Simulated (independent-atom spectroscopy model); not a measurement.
## X-ray fluorescence of NdAl

Material: NdAl, density 5.479 g/cm³ (from a cell in the Crystallography Open Database). Calculated with the Sherman equation for a thick sample under monochromatic light: primary fluorescence only, ideal detector. Only a fixed set of main lines is modelled (Kα, Kβ; from Sc Lℓ, Lη, Lα, Lβ1-4,6,15, Lγ1-3; from Gd Mα and Mβ, which are rough), and Siegbahn partners within 80 eV are merged at their weighted mean. Lines under 1 keV or 0.3 % are left out.

Conditions: 40 keV photons, incidence 30°, take-off 60° from the surface.

```
energy (keV)  assignment  relative intensity  depth (μm)
       4.633       Nd Lℓ                 2.9         4.4
       5.146       Nd Lη                 1.6         5.7
       5.228    Nd Lα1,2               100.0         5.9
       5.722      Nd Lβ1                78.2         7.4
       5.723      Nd Lβ4                25.3         7.4
       5.829      Nd Lβ3                39.4         7.8
       5.893      Nd Lβ6                 1.2         8.0
       6.090   Nd Lβ2,15                24.0         8.7
       6.604      Nd Lγ1                 7.5         4.2
       6.894    Nd Lγ2,3                 7.0         3.5
```

The depth is the 1/e sampling depth of each line in this geometry.

No peak is listed for Al: its lines are not excited, lie outside the range or fall under the cut.
